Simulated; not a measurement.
A surface is cut from this relaxed crystal of Ca$_{2}$Sb:

Space group I4/mmm (No. 139). a = 4.777 Å, b = 4.777 Å, c = 16.743 Å, α = 90.00°, β = 90.00°, γ = 90.00°
| atom | site | symmetry | x | y | z |
| --- | --- | --- | --- | --- | --- |
| Ca | 4e | 4mm | 0.5000 | 0.5000 | 0.6752 |
| Ca | 4c | mmm. | 0.5000 | 0.0000 | 0.0000 |
| Sb | 4e | 4mm | 0.0000 | 0.0000 | 0.6356 |

Miller indices refer to the conventional cell of I4mm (No. 107), a = 4.777 Å, b = 4.777 Å, c = 16.743 Å, α = 90.00°, β = 90.00°, γ = 90.00°. 

The (001) slab of 10 planes, 14.2 Å thick with 15 Å of vacuum as cut; outer planes Ca (top) and Ca (bottom).

Computed with an electronic-structure code, DFT PBE, scalar-relativistic, plane waves, PAW. Settings: cutoff 420 eV, Γ-centred mesh 7×7×1 on the computed 12-atom cell, Gaussian smearing of 0.10 eV; no spin polarisation. The cell repeats along c with a dipole correction in the vacuum.

With the atoms at the bulk's places:

```
Surface energy (mean of both faces) : 0.49 J/m²
Gap of the slab on the mesh         : 0.08 eV
```

**Question.** What changes when all atoms relax within this surface cell and its symmetry?

**Answer.** The energy falls by 0.028 J/m² a face, and the largest move is 0.12 Å.

| Property | Result |
| --- | --- |
| Surface energy (mean of both faces) | 0.47 J/m² |
| Gap of the slab on the mesh | 0.12 eV |

| plane (bottom to top) | atoms | spacing to next, bulk (Å) | relaxed (Å) | change (%) |
| --- | --- | --- | --- | --- |
| 1 | Ca | 0.663 | 0.477 | -28.0 |
| 2 | Sb | 2.271 | 2.325 | +2.4 |
| 3 | Ca2 | 2.270 | 2.285 | +0.7 |
| 4 | Sb | 0.662 | 0.663 | +0.1 |
| 5 | Ca | 2.506 | 2.506 | 0.0 |
| 6 | Ca | 0.663 | 0.663 | 0.0 |
| 7 | Sb | 2.271 | 2.285 | +0.6 |
| 8 | Ca2 | 2.270 | 2.325 | +2.5 |
| 9 | Sb | 0.662 | 0.477 | -27.9 |
| 10 | Ca |  |  |  |

Spin-orbit coupling is left out, which matters for the bands of heavy elements. An odd mesh misses points on the zone edge, so a gap read on it can be too wide. Gaps are read on the k points sampled, so a band crossing between them can be missed.

Wall-clock times, where recorded: PBE single point (2 runs, 6 to 12 atoms), 36 to 62 s each on one thread (processor not recorded); PBE cell relaxation (6 atoms), 2 min on one thread of Intel Xeon 6975P-C (Granite Rapids); PBE relaxation (12 atoms), 4.8 min on one thread (processor not recorded). Each time covers all that its run computed. Some hosts were shared with other jobs. The program was a development build.
